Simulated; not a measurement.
**Relaxing TiSb3**

Method: DFT PBEsol, scalar-relativistic, plane waves, PAW. Settings: 420 eV cutoff, 14×14×14 k-mesh, Gaussian smearing of 0.10 eV, no spin polarisation.

What was changed in TiAl3: Al → Sb on all its sites, cell and atoms relaxed.

A cell with an odd number of electrons and no spin polarisation is a metal by construction and may be lower with spin.

Command:

```bash
dft run input.yaml --threads 1 --pin off --max-ram 2560MiB --backend cpu --events-out ev --progress --plain --runs-dir out
```

Input:

```yaml
crystal:
  lattice:
    - [-2.1674863772, 2.1674863772, 4.888440197]
    - [2.1674863772, -2.1674863772, 4.888440197]
    - [2.1674863772, 2.1674863772, -4.888440197]
  atoms:
    - { symbol: Ti, position: [0.0, 0.0, 0.0] }
    - { symbol: Sb, position: [0.5, 0.5, 0.0] }
    - { symbol: Sb, position: [0.75, 0.25, 0.5] }
    - { symbol: Sb, position: [0.25, 0.75, 0.5] }
basis:
  ecutwfc: 420
kpoints:
  mp_grid: { grid: [14, 14, 14] }
hamiltonian:
  xc: pbesol
scf:
  occupations: { method: gaussian, width: 0.1 }
output:
  forces: true
  stress: true
  eigenvalues: true
relax:
  adjacent_minimum: "off"
  f_tol: 0.01
  max_steps: 60
  cell: { stress_tol: 0.1 }
```

F is the free energy. Steps run on the plane waves of an earlier cell, but the last one, and at times one on the way, on a freshly chosen basis, so a repeated geometry can differ a little in energy.

Steps:

```json
{"step": "1", "F − F(1) (eV)": "0.0000", "largest force component (eV/Å)": "0.000", "V (Å³/atom)": "22.966", "P (GPa)": "0.11"}
{"step": "2", "F − F(1) (eV)": "-0.0002", "largest force component (eV/Å)": "0.000", "V (Å³/atom)": "23.031", "P (GPa)": "-0.09"}
{"step": "3", "F − F(1) (eV)": "-0.0002", "largest force component (eV/Å)": "0.000", "V (Å³/atom)": "23.010", "P (GPa)": "0.00"}
{"step": "4", "F − F(1) (eV)": "-0.0003", "largest force component (eV/Å)": "0.000", "V (Å³/atom)": "23.010", "P (GPa)": "0.00"}
```

Relaxed structure:

```cif
data_structure
_symmetry_space_group_name_H-M 'P 1'
_symmetry_Int_Tables_number 1
_cell_length_a 5.7846
_cell_length_b 5.7846
_cell_length_c 5.7846
_cell_angle_alpha 136.035
_cell_angle_beta 136.035
_cell_angle_gamma 63.927
_cell_volume 92.04
loop_
_atom_site_label
_atom_site_type_symbol
_atom_site_fract_x
_atom_site_fract_y
_atom_site_fract_z
_atom_site_occupancy
Ti1 Ti 0.00000 0.00000 0.00000 1
Sb1 Sb 0.50000 0.50000 0.00000 1
Sb2 Sb 0.75000 0.25000 0.50000 1
Sb3 Sb 0.25000 0.75000 0.50000 1
```

The structure is tetragonal, space group I4/mmm (No. 139). The conventional cell has a = 4.331 Å, b = 4.331 Å, c = 9.815 Å, α = 90.00°, β = 90.00°, γ = 90.00°. Ti (site symmetry 4/mmm) is surrounded by 12 Sb at 3.06 to 3.27 Å. Sb (site symmetry 4/mmm) has 4 Ti at 3.06 Å and 8 Sb at 3.27 Å as nearest neighbours. Around Sb (site symmetry -4m2) lie 8 Sb at 3.06 to 3.27 Å and 4 Ti at 3.27 Å.

The run converged. The run took 86 s on 1 thread of Intel(R) Xeon(R) 6975P-C (Granite Rapids), with other jobs on the host, peak memory 0.88 GiB.